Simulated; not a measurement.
A calculation with the unnamed code. Plane-wave DFT: an element X is put into a periodic supercell of the crystal below and the atoms relax. X is one of the candidates, and is told by the neutral defect's formation energy over the elements (uncorrected), its moments where the run had spin, and its relaxed neighbours, eight at most.

```
cell
1.0
     4.6727    0.0000    0.0000
    -2.3363    4.0466    0.0000
     0.0000    0.0000    6.9375
In Yb Zn
2 2 2
Direct
  0.6667 0.3333 0.2500
  0.3333 0.6667 0.7500
  0.0000 0.0000 0.5000
  0.0000 0.0000 0.0000
  0.6667 0.3333 0.7500
  0.3333 0.6667 0.2500
```

| quantity | value |
| --- | --- |
| host atoms in supercell | 18 |
| functional | PBEsol |
| wave cutoff | 420 eV |
| k mesh | 3, 3, 3 |
| k shift | 0, 0, 0 mesh steps |
| gaussian smearing | 0.05 eV |
| start displacement | 0.05 angstrom |
| electrons started on | no chosen atoms |
| candidate elements | N, Mg, Al, Ca, Se, Zr |
| found formation energy | -0.232 eV |
| found largest move from host sites | 0.202 angstrom |

```
supercell vector  supercell times a (host cell vectors)  supercell times b (host cell vectors)  supercell times c (host cell vectors)
               A                                     -1                                      1                                      0
               B                                     -2                                     -1                                      0
               C                                     -1                                      0                                      1
```

```
change element   change kind  change place a (host cell vectors)  change place b (host cell vectors)  change place c (host cell vectors)
             X  interstitial                                  -2                                -0.5                                   0
```

```tsv
found neighbour element	found neighbour distance (angstrom)
Zn	2.15
Zn	2.153
Yb	2.228
Yb	2.228
In	2.383
In	2.384
```

Problem. Which element is X?

Solution. N.

Caveats: 4f shell without a U, which puts 4f levels too near the Fermi level; one random start near the defect, so other minima are possible; the supercell is small.

Wall time of the runs: PBEsol single point (18 atoms), 6.4 s; PBEsol cell relaxation (6 atoms), 23 s; PBEsol relaxation (19 atoms), 4 min. They ran on 8 threads of Arm Neoverse V1. Launch command: `dft run input.yaml --threads 8 --pin off --max-ram 14336MiB --backend cpu --events-out ev --progress --plain --runs-dir out`. This isn't a like-for-like benchmark. The machines were shared with other jobs. The program was a development build.
